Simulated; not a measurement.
Crystals of one structure type (rock salt) and one family of elements, relaxed and computed with DFT-PBEsol with PAW potentials.

| crystal | V (Å³/atom) | B₀ by P(V) fit (GPa) |
|---|---|---|
| LuN | 12.99 | 184 |
| ScBi | 26.20 | 64.4 |
| LaP | 26.71 | 77.4 |
| LuSb | 26.96 | ? |
| LaAs | 28.52 | 70.9 |
| LuBi | 28.84 | 61.1 |
| LaSb | 33.58 | 57.1 |

**Question.** Fit a straight line to ln B₀ against ln V and predict the withheld value.

**Answer.** Least squares on the 6 shown rows: ln B₀ = -1.27 × ln V + (8.452), with a scatter of 8 %. For LuSb this gives 71.4. The run itself gave 67.8, within the scatter.

Standing as an ambient phase not checked: LuN, rock salt; ScBi, rock salt; LaP, rock salt; LuSb, rock salt; LaAs, rock salt; LuBi, rock salt; LaSb, rock salt. All cells were relaxed under the symmetry of their starts (and spin orders); stability against distortions was not tested throughout. Rows with no word on spin ran without spin polarisation. Scalar-relativistic: spin–orbit coupling is off unless named, which matters more the heavier the elements.

Potentials: the later of the program's two PAW sets.
